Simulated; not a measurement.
## PtS-type AcSe

The computed numbers are results of PBE, scalar-relativistic (no spin polarisation) in a plane-wave PAW code at 600 eV, 8×8×4 k-mesh, Gaussian smearing of 0.05 eV. The datasets are the program's generated set soft_2.

```xyz
4
Lattice="4.6630 0.0000 0.0000 0.0000 4.6630 0.0000 0.0000 0.0000 7.9629" Properties=species:S:1:pos:R:3 pbc="T T T"
Ac    0.0000    2.3315    0.0000
Ac    2.3315    0.0000    3.9815
Se    0.0000    0.0000    1.9907
Se    0.0000    0.0000    5.9722
```

The cell came from substitution into a structure type; whether the compound takes it is for experiment to say.

The cell above was scaled in volume, and shape and atoms were relaxed at each volume within its symmetry. Energies are counted from the cell above.

Cell and atoms are those of this level's equilibrium.

```json
{"V (Å³/atom)": "40.91", "ΔE (meV/atom)": "15.2", "P (GPa)": "2.2"}
{"V (Å³/atom)": "41.55", "ΔE (meV/atom)": "7.7", "P (GPa)": "1.5"}
{"V (Å³/atom)": "42.42", "ΔE (meV/atom)": "?", "P (GPa)": "?"}
{"V (Å³/atom)": "43.29", "ΔE (meV/atom)": "0.0", "P (GPa)": "0.0"}
{"V (Å³/atom)": "44.15", "ΔE (meV/atom)": "2.0", "P (GPa)": "-0.7"}
{"V (Å³/atom)": "45.02", "ΔE (meV/atom)": "7.5", "P (GPa)": "-1.3"}
{"V (Å³/atom)": "46.32", "ΔE (meV/atom)": "21.7", "P (GPa)": "-2.2"}
{"V (Å³/atom)": "47.61", "ΔE (meV/atom)": "42.0", "P (GPa)": "-2.9"}
```

Problem. Fill in the withheld row.

Solution. ΔE (meV/atom): 1.8, P (GPa): 0.7.

Problem. What do the points give for the equilibrium volume, the bulk modulus and its pressure derivative (third-order Birch–Murnaghan)?

Solution. V0 = 43.25 Å³/atom, B0 = 35 GPa, B0′ = 3.6.

B0·V0 = 35.4 GPa × 43.25 Å³ = 9.54 eV/atom sets the scale: near the minimum ΔE ≈ ½ B0 V0 x², with x = V/V0 − 1, and a pressure of 0.4 GPa squeezes the volume by about 1 %. At the ends of the curve: x = −5.4 % predicts 14.0 meV/atom and the run gives 15.2; x = +10.1 % predicts 48.7 meV/atom and the run gives 42.0. The curve is steeper than the parabola on the compressed side and flatter on the expanded side: the bulk modulus rises with pressure.

No spin–orbit coupling, a notable omission for heavy elements. The run is a metal.

Wall times with 4 atoms in the input, where recorded: PBE fixed-volume relaxation (7 runs), 42 to 64 s each; PBE single point, 96 s. They ran on 2 threads of Arm Neoverse V2. Launch command: `dft run input.yaml --threads 2 --pin off --max-ram 3072MiB --backend cpu --events-out ev --progress --plain --runs-dir out`. This isn't a like-for-like benchmark. The hosts were shared with other jobs. The program was a development build.
